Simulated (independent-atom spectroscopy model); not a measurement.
Simulated primary fluorescence of a thick homogeneous sample (Sherman equation, xraylib cascade cross sections); no secondary enhancement or detector response. Only a fixed set of main lines is modelled (Kα, Kβ; from Sc Lℓ, Lη, Lα, Lβ1-4,6,15, Lγ1-3; from Gd Mα and Mβ, which are rough), and Siegbahn partners within 80 eV are merged at their weighted mean. Lines under 1 keV or 0.3 % are left out. Conditions: 17.479 keV photons, incidence 30°, take-off 60° from the surface.

Question: Every element of the compound shows at least one peak. Which elements are present, and in what ratio?

```tsv
energy (keV)	relative intensity
1.481	0.50
7.387	0.34
8.391	8.5
9.525	0.81
9.672	6.6
9.819	1.0
9.960	1.8
11.285	1.2
11.646	0.43
11.908	100.0
13.290	16.2
13.469	1.2
```

Answer: WBr₆. Assignments: 1.481 Br Lα1,2, 7.387 W Lℓ, 8.391 W Lα1,2, 9.525 W Lβ4, 9.672 W Lβ1, 9.819 W Lβ3, 9.960 W Lβ2,15, 11.285 W Lγ1, 11.646 W Lγ2,3, 11.908 Br Kα1,2, 13.290 Br Kβ1,3, 13.469 Br Kβ2. In a thick sample the intensity ratios also depend on absorption in the matrix, so the composition follows only by matching a full calculation.
